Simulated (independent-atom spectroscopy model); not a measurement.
X-ray reflectivity of GaAs / SiO₂

Calculated: specular X-ray reflectivity by Parratt recursion with Névot-Croce roughness and Henke factors; no beam divergence or background; θ is the grazing angle of incidence, not 2θ. Photon energy 17479.3 eV; layers from the top.

| layer | density (g/cm³) | thickness (nm) | roughness of its top (nm) |
| --- | --- | --- | --- |
| GaAs | 5.25 | 9.61 | 0.8 |
| SiO₂ | 2.2 | substrate | 0.15 |

```
θ (°)  log₁₀ R
  0.1    -0.08
 0.15    -0.47
  0.2    -1.25
 0.25    -2.85
  0.3    -2.45
 0.35    -2.48
  0.4    -3.11
 0.45    -5.69
  0.5    -3.62
 0.55    -3.57
  0.6    -4.08
 0.65    -5.12
  0.7    -4.49
 0.75    -4.39
  0.8    -4.70
 0.85    -5.12
  0.9    -5.05
 0.95    -5.01
    1    -5.17
 1.05    -5.36
  1.1    -5.42
 1.15    -5.46
  1.2    -5.55
 1.25    -5.66
  1.3    -5.74
 1.35    -5.81
  1.4    -5.88
 1.45    -5.96
  1.5    -6.04
 1.55    -6.10
  1.6    -6.17
 1.65    -6.24
  1.7    -6.31
 1.75    -6.38
  1.8    -6.44
 1.85    -6.51
  1.9    -6.57
 1.95    -6.63
    2    -6.70
 2.05    -6.76
```

The reflectivity stays below one half from 0.15° on. Away from its ends the grid shows 4 minima deeper than 0.02 in log₁₀ R, and log₁₀ R is -6.8 at 2.05°.
